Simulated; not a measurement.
PrClO:
```
CELL_PARAMETERS angstrom
      4.04605     0.00000     0.00000
      0.00000     4.04605     0.00000
      0.00000     0.00000     6.84348
ATOMIC_POSITIONS crystal
  Pr 0.00000 0.50000 0.17243
  Pr 0.50000 0.00000 0.82757
  O  0.00000 0.00000 0.00000
  O  0.50000 0.50000 0.00000
  Cl 0.00000 0.50000 0.63306
  Cl 0.50000 0.00000 0.36694
```
Starting moments (μB, in the order of the atoms Pr Pr O O Cl Cl): 2.0 2.0 -0.1 -0.1 0.0 0.0.

Relaxed with r²SCAN. Special points in fractions of this cell's reciprocal vectors: Γ (0.000, 0.000, 0.000); X (0.000, 0.500, 0.000); M (0.500, 0.500, 0.000); Z (0.000, 0.000, 0.500); R (0.000, 0.500, 0.500); A (0.500, 0.500, 0.500).

### Question
List the band energies nearest the valence-band maximum at these points for r²SCAN in a plane-wave PAW code.

### Answer
In eV from the valence-band maximum; about four levels below and three above (degenerate sets whole), none deeper than 8.9 eV; points with the same levels are listed once.

```csv
k,below,above
Γ ↑,-0.20 -0.20 -0.01 -0.01,0.78 0.86 1.39 1.39
X ↑,-0.21 -0.21 -0.14 -0.14,1.08 1.08 1.35 1.35
M ↑,-0.24 -0.24 -0.19 -0.19,1.22 1.22 1.33 1.33
Z ↑,-0.17 -0.17 0.00 0.00,0.79 0.87 1.37 1.37
R ↑,-0.21 -0.21 -0.13 -0.13,1.10 1.10 1.34 1.34
A ↑,-0.25 -0.25 -0.19 -0.19,1.23 1.23 1.33 1.33
Γ ↓,-3.54 -3.54 -2.57 -2.25 -2.25,2.08 2.46 2.46
X ↓,-3.45 -3.45 -2.80 -2.80,2.48 2.48 2.49 2.49
M ↓,-3.15 -3.15 -2.69 -2.69,2.34 2.34 2.75 2.75
Z ↓,-3.02 -3.02 -2.51 -2.51,2.30 2.34 2.46
R ↓,-3.06 -3.06 -2.70 -2.70,2.47 2.47 2.52 2.52
A ↓,-2.92 -2.92 -2.83 -2.83,2.34 2.34 2.74 2.74
```

Space group P4/nmm. The workflow started from an entry of the Crystallography Open Database (COD). Whether it is the stable phase at ambient conditions was not checked. Symmetry was held in the r²SCAN relaxation; its stability against distortions is not shown here. The final state is ferromagnetic, the only order run, not a proven ground state. The 4f shell is in the valence, and the state reached may lie above the lowest one. Other orbital occupations within this spin state were not tried. No Hubbard U is applied. Spin–orbit coupling is left out wherever it is not named.

Potentials: the later of the program's two PAW sets.
